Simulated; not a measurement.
MgCN₂:
```yaml
crystal:
  lattice:
    - [1.63061, 0.94143, 4.71539]
    - [-1.63061, 0.94143, 4.71539]
    - [0.00000, -1.88287, 4.71539]
  atoms:
    - { symbol: Mg, position: [0.00000, 0.00000, 0.00000] }
    - { symbol: C, position: [0.50000, 0.50000, 0.50000] }
    - { symbol: N, position: [0.41310, 0.41310, 0.41310] }
    - { symbol: N, position: [0.58690, 0.58690, 0.58690] }
```

x, y and z are the axes in which the lattice vectors are written.

Problem. Give the high-frequency dielectric tensor and the Born effective charge tensors of the independent atoms from DFPT, PBEsol in a plane-wave PAW code.

Solution. 
ε∞:
```
2.71  0.00  0.00
0.00  2.71  0.00
0.00  0.00  4.84
```
Z* of atom 1 (Mg), rows: field, columns: displacement, in e:
```
2.09  0.00  0.00
0.00  2.09  0.00
0.00  0.00  3.03
```
Z* of atom 2 (C), rows: field, columns: displacement, in e:
```
0.07  0.00  0.00
0.00  0.07  0.00
0.00  0.00  3.78
```
Z* of atom 3 (N), rows: field, columns: displacement, in e:
```
-1.08   0.00   0.00
 0.00  -1.08   0.00
 0.00   0.00  -3.40
```

Space group R-3m. The first step of the workflow began from a Materials Project structure, measured or hypothetical; the Crystallography Open Database copy checked does not list it. Whether it is the stable phase at ambient conditions was not checked. Symmetry was held in the PBEsol relaxation; its stability against distortions is not shown here.

Potentials: the later of the program's two PAW sets.
